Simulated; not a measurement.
hypothetical TaAs (CsCl type), conventional cell a = 3.178 Å, b = 3.178 Å, c = 3.178 Å, α = 90.00°, β = 90.00°, γ = 90.00°. The calculation uses the primitive cell of 2 atoms, to which meshes and values per cell refer.

E(V) scan at fixed shape, V₀ the volume above. Symmetry pins the atoms to their sites.

These are PBEsol (plane waves to 420 eV, PAW, scalar-relativistic) values and carry that method's errors. k mesh 15×15×15 (Γ-centred), Fermi-Dirac smearing 0.05 eV. The energy includes the smearing's −TS. Spin-orbit coupling is left out, though Ta is heavy. TaAs is run without spin polarisation. TaAs was placed on the CsCl prototype; in this space group it isn't among the measured cells at hand, so it is a hypothetical phase, unless it forms under other conditions. TaAs was relaxed with its symmetry unable to fall. ΔE is measured from the relaxed starting cell. The last digit holds for this mesh only.

```json
[
 {"V (Å³/atom)": "15.087", "ΔE (meV/atom)": "39.2"},
 {"V (Å³/atom)": "15.328", "ΔE (meV/atom)": "21.5"},
 {"V (Å³/atom)": "15.569", "ΔE (meV/atom)": "9.3"},
 {"V (Å³/atom)": "15.809", "ΔE (meV/atom)": "2.2"},
 {"V (Å³/atom)": "16.050", "ΔE (meV/atom)": "0.0"},
 {"V (Å³/atom)": "16.291", "ΔE (meV/atom)": "2.2"},
 {"V (Å³/atom)": "16.532", "ΔE (meV/atom)": "8.4"},
 {"V (Å³/atom)": "16.772", "ΔE (meV/atom)": "18.3"},
 {"V (Å³/atom)": "17.013", "ΔE (meV/atom)": "31.7"}
]
```

What is the fitted pressure derivative B₀′?

4.4.

What bulk modulus B₀ follows from a third-order Birch-Murnaghan fit?

195 GPa.

(A scan under strain: stresses follow from slopes of the energy per volume, elastic moduli from its curvatures.)
